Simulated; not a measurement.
H2O on the (010) surface of P, space group Cmce (No. 64) (top face towards +c; held atoms: 1, 2, 3, 4, 5, 6, 7, 8, 9, 10, 11, 12), one molecule per 83.1 Å². Starting structure (heteroatom down, lowest atom O over a hollow P-P-P site; the molecule's atoms stand last):

```
CELL_PARAMETERS angstrom
9.96757 0.00000 0.00000
0.00000 8.33373 0.00000
0.00000 0.00000 20.77455
ATOMIC_POSITIONS crystal
P 0.16667 0.46405 0.38509
P 0.16667 0.96405 0.38509
P 0.50000 0.46405 0.38509
P 0.50000 0.96405 0.38509
P 0.83333 0.46405 0.38509
P 0.83333 0.96405 0.38509
P 0.33333 0.28595 0.38509
P 0.33333 0.78595 0.38509
P 0.66667 0.28595 0.38509
P 0.66667 0.78595 0.38509
P 0.00000 0.28595 0.38509
P 0.00000 0.78595 0.38509
P 0.50000 0.03641 0.48861
P 0.50000 0.53641 0.48861
P 0.83333 0.03641 0.48861
P 0.83333 0.53641 0.48861
P 0.16667 0.03641 0.48861
P 0.16667 0.53641 0.48861
P 0.33333 0.21359 0.48861
P 0.33333 0.71359 0.48861
P 0.66667 0.21359 0.48861
P 0.66667 0.71359 0.48861
P 0.00000 0.21359 0.48861
P 0.00000 0.71359 0.48861
O 0.50000 0.82120 0.55792
H 0.49018 0.72797 0.58710
H 0.50982 0.91442 0.58710
```

These are results of DFT PBE+D3(BJ), scalar-relativistic, plane waves, PAW, not measurements. Plane waves to 420 eV, a k mesh through Γ of 2×3×1 on the computed 27-atom cell and Gaussian smearing (0.10 eV); no spin polarisation. A dipole correction removes the field between periodic images along c.

E_ads is per molecule, from the clean relaxed slab and the free relaxed molecule; negative means bound; no zero-point or thermal terms, forces under 0.04 eV/Å, and the free molecule is spin-polarised where open-shell. Heights count from the highest slab atom.

Q: How strongly does it adsorb?

A: -0.22 eV.

Q: Does the molecule survive, and how close does it come to the surface?

A: It stays whole. Its lowest atom lies 2.17 Å over the highest slab atom; shortest contacts H–P 2.61 Å.

Q: How does the dipole along +c change?

A: The dipole changes by -0.094 e·Å a cell.

Each end is the local minimum that its start leads to.

Wall time of the runs, where recorded: PBE+D3(BJ) single point (3 runs, 3 to 27 atoms), 2 to 11 s each on 4 threads; PBE+D3(BJ) cell relaxation (4 atoms), 1.7 min on one thread; PBE+D3(BJ) relaxation (5 runs, 3 to 27 atoms), 27 s to 6.1 min each on 1 to 4 threads. They ran on Intel Xeon 6975P-C (Granite Rapids) or Intel Xeon Platinum 8488C (Sapphire Rapids), where recorded. The times give a sense of scale, and aren't a controlled comparison. Some hosts were shared, so the times are rough. The program was a development build.
